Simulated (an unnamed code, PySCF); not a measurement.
## CdCl2 (SMILES [Cl][Cd][Cl]): properties at several levels of theory

| quantity | value | level | conditions |
|---|---|---|---|
| dipole moment | 0.00 D | B3LYP/def2-TZVPD, PySCF | [1] |
| dipole moment | 0.00 D | CAM-B3LYP/def2-TZVPD, PySCF | [2] |
| dipole moment | 0.00 D | PBE/def2-TZVPD, PySCF | [2] |
| dipole moment | 0.00 D | PBE/def2-TZVPD, PySCF | [1] |
| highest occupied level | -8.69 eV | B3LYP/def2-TZVPD, PySCF | [1] |
| highest occupied level | -10.33 eV | CAM-B3LYP/def2-TZVPD, PySCF | [2] |
| highest occupied level | -7.60 eV | PBE/def2-TZVPD, PySCF | [2] |
| highest occupied level | -7.60 eV | PBE/def2-TZVPD, PySCF | [1] |
| mean static polarisability | 59.8 bohr³ | B3LYP/def2-TZVPD, PySCF | [1] |
| mean static polarisability | 57.5 bohr³ | CAM-B3LYP/def2-TZVPD, PySCF | [2] |
| mean static polarisability | 61.6 bohr³ | PBE/def2-TZVPD, PySCF | [2] |
| mean static polarisability | 61.9 bohr³ | PBE/def2-TZVPD, PySCF | [1] |
| orbital gap | 5.97 eV | B3LYP/def2-TZVPD, PySCF | [1] |
| orbital gap | 8.89 eV | CAM-B3LYP/def2-TZVPD, PySCF | [2] |
| orbital gap | 4.32 eV | PBE/def2-TZVPD, PySCF | [1] |
| orbital gap | 4.37 eV | PBE/def2-TZVPD, PySCF | [2] |
| atomisation energy | 137.3 kcal/mol | CCSD(T)/CBS(def2-TZVPP,def2-QZVPP) + [CCSDT(Q) - CCSD(T)]/def2-SVP, the unnamed code | [3] |
| atomisation energy De | 564.9 kJ/mol | RI-MP2/CBS(def2-TZVPPD,def2-QZVPPD)+[CCSD(T)-MP2]/def2-TZVPPD, the unnamed code | [4] |
| vertical ionisation energy (to the doublet) | 11.63 eV | RI-MP2/CBS(def2-TZVPPD,def2-QZVPPD)+[CCSD(T)-MP2]/def2-TZVPPD, the unnamed code | [4] |

[1] gas phase, geometry B3LYP-D3(BJ)/def2-TZVP. [2] gas phase, geometry PBE-D3(BJ)/def2-TZVP. [3] electronic, to ground-state atoms. No spin-orbit coupling. [4] geometry B3LYP-D3(BJ)/def2-TZVP (unnamed code). Frozen core, no spin-orbit coupling.

Levels differ between rows, so values are not all on one footing.
